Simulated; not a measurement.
Starting cell, AlRh (CsCl type):

```xyz
4
Lattice="5.8976 0.0000 0.0000 2.9488 2.9488 0.0000 0.0000 0.0000 2.9488" Properties=species:S:1:pos:R:3 pbc="T T T"
Al     0.0000     0.0000     0.0000
Al     2.9488     0.0000     0.0000
Rh     7.3720     1.4744     1.4744
Rh     4.4232     1.4744     1.4744
```

A phonon eigenvector at M = (0.5, 0.5, 0.0) is frozen into this cell: atom i moves by Q times the vector below, so Q is the largest atomic displacement, in Å. The cell is held. It is one choice among 2 degenerate patterns. (q is in reciprocal vectors of the primitive cell; the cell shown is doubled to hold the pattern.)

```
atom       x       y      z
----  ------  ------  -----
Al1    0.000   1.000  0.000
Al2    0.000  -1.000  0.000
Rh3   -0.265   0.000  0.000
Rh4    0.265   0.000  0.000
```

Computed with LDA (plane waves to 420 eV, PAW, scalar-relativistic). k mesh 16×16×16 (Γ-centred), Fermi-Dirac smearing 0.05 eV. Energies are smeared free energies. With partly filled bands, energies and forces of such displacements shift with the k mesh and the smearing. AlRh is run without spin polarisation. AlRh was relaxed with its symmetry unable to fall. This structure of AlRh comes from the Materials Project and wasn't matched to a measured cell, so whether it has been observed is unchecked. The zero of ΔE is the undisplaced structure.

```
Q (Å)   ΔE (meV/cell)
------  -------------
-0.280           1326
-0.187            553
-0.093            133
0.000               0
0.093             133
0.187             553
0.280            1326
```

Which DFPT wavenumber at M = (0.5, 0.5, 0.0) belongs to this mode?
A. 153 cm⁻¹
B. 262 cm⁻¹
C. 346 cm⁻¹

C, 346 cm⁻¹. The curvature of the scan gives 346 cm⁻¹

(For displaced atoms, the force is minus the slope of the energy, and its curvature is a force constant, which sets phonon frequencies.)
